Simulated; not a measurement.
## Computed properties of ScAgSe$_{2}$

```
Sc Ag Se
1.0
     3.90558    0.00000    0.00000
    -1.95279    3.38234    0.00000
     0.00000    0.00000    6.61041
Sc Ag Se
1 1 2
Direct
  0.00000 0.00000 0.00000
  0.00000 0.00000 0.50000
  0.33333 0.66667 0.23212
  0.66667 0.33333 0.76788
```

Atom numbers follow the list: Sc1, Ag2, Se3, Se4.

The conventional cell has a = 3.906 Å, b = 3.906 Å, c = 6.610 Å, α = 90.00°, β = 90.00°, γ = 120.00°. Around Sc (atom 1) lie 6 Se at 2.73 Å. Around Ag (atom 2) lie 6 Se at 2.87 Å. Se (atom 3) has 3 Sc at 2.73 Å and 3 Ag at 2.87 Å as nearest neighbours.

Structure from Materials Project entry mp-12908 (possibly hypothetical), not relaxed further.

Levels of theory: DFT, r2SCAN, all-electron LAPW, scalar-relativistic; DFT, r2SCAN, PAW with the program's default frozen-core files, scalar-relativistic; DFT, r2SCAN, all-electron PAW with datasets made for the crystal, scalar-relativistic.

For LAPW: a Γ-centred 9×9×5 k mesh, Fermi–Dirac smearing of 0.02 eV, basis error target 0.5 meV/atom, no spin polarisation. PAW takes a cutoff of 500 eV at this cell (files made with PBE, cores remade for this functional). The crystal-made all-electron datasets (AE datasets) take a cutoff of 240 eV at this cell. The runs share mesh, smearing and spin set-up. Values come from LAPW unless marked.

Spin–orbit coupling is left out, which moves gradients at and beside heavy atoms by some per cent and at worst by a factor of two.

```
Pressure at this cell                                                                                                  : -0.21 GPa
Band gap                                                                                                               : 0.99 eV, indirect from A (0, 0, 0.5) to L (0.5, 0, 0.5)
Stress xx, yy, zz (compression positive)                                                                               : -0.31, -0.31, -0.01 GPa
Largest force                                                                                                          : 0.023 eV/Å on Se3
Smallest direct gap on the path                                                                                        : 1.52 eV
Löwdin charges (with 0.16 e of the cell spilling out of the atomic basis, so their sizes and signs hang on that basis) : Sc1 0.86, Ag2 0.59, Se3 -0.65 e
Bader charges (from the PAW run)                                                                                       : Sc1 +1.78, Ag2 +0.41, Se3 -1.10 e
Field gradients Vzz (crystal-made datasets)                                                                            : Sc1 -0.13 (η = 0.00), Ag2 -0.76 (η = 0.00), Se3 1.13 (η = 0.00) in 10²¹ V/m²
Volume per atom                                                                                                        : 21.83 Å³
```

Time and hardware: 3 timed runs behind this (inputs of 4 atoms) took 67 s to 2.6 min of wall time each, on one thread (processor not recorded). Launch command: `dft run input.yaml --threads 1 --pin off --max-ram 4096MiB --backend cpu --events-out ev --progress --plain --runs-dir out`. The program was a development build.
